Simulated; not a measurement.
## Property card for SiB$_{2}$Mo$_{2}$

SiB$_{2}$Mo$_{2}$:
```cif
data_B2Mo2Si
_chemical_formula_sum 'Si1 Mo2 B2'
_space_group_name_H-M_alt 'P 1'
_space_group_IT_number 1
_cell_length_a 5.74731
_cell_length_b 5.74731
_cell_length_c 3.11349
_cell_angle_alpha 90.000
_cell_angle_beta 90.000
_cell_angle_gamma 149.274
loop_
_space_group_symop_operation_xyz
  'x, y, z'
loop_
_atom_site_label
_atom_site_type_symbol
_atom_site_fract_x
_atom_site_fract_y
_atom_site_fract_z
_atom_site_occupancy
Si1 Si 0.00000 0.00000 0.00000 1
Mo1 Mo 0.36343 0.63657 0.50000 1
Mo2 Mo 0.63657 0.36343 0.50000 1
B1 B 0.20688 0.79312 0.00000 1
B2 B 0.79312 0.20688 0.00000 1
```

Space group Cmmm (No. 65); conventional cell a = 3.0453 Å, b = 11.0839 Å, c = 3.1135 Å, α = β = γ = 90.00°.

Method: DFT-PBEsol with PAW potentials. Geometry: relaxed at this level of theory. Other levels are named where they apply.

**Cell and energy**

* **Volume per atom**: 10.51 Å³
* **Density**: 7.64 g/cm³
* **Formation energy from the elements (no fitted shifts)**: -0.43 eV/atom

**Electronic structure**

- Electronic character = metallic (no gap)
- Density of states at the Fermi level = 0.26 states/eV per atom (mean over ±0.08 eV)

**Mechanics**

- Bulk modulus (Birch–Murnaghan fit) = 272 GPa
- Pressure derivative B′ = 4.5

**Phonons**

- Highest zone-centre frequency = 794 cm⁻¹
- Zone-centre stability = no imaginary mode at Γ

The start of the workflow was typed in or built on a structure type; neither database checked (COD, Materials Project) lists it. Its standing as an ambient phase is unchecked. The PBEsol relaxation kept the symmetry of its start. No spin polarisation was allowed. As this level gives no gap, phonon frequencies hold no LO–TO term and depend on the k-mesh and smearing (Fermi–Dirac, 0.1 eV here). The references are the lowest solids computed at this level, not always the standard phases. Scalar-relativistic: spin–orbit coupling is off unless named, which matters more the heavier the elements.

Potentials: the earlier of the program's two PAW sets. The files were generated under PBE; for other functionals the program regenerates the frozen cores, and for LDA and PBEsol the local potential too.
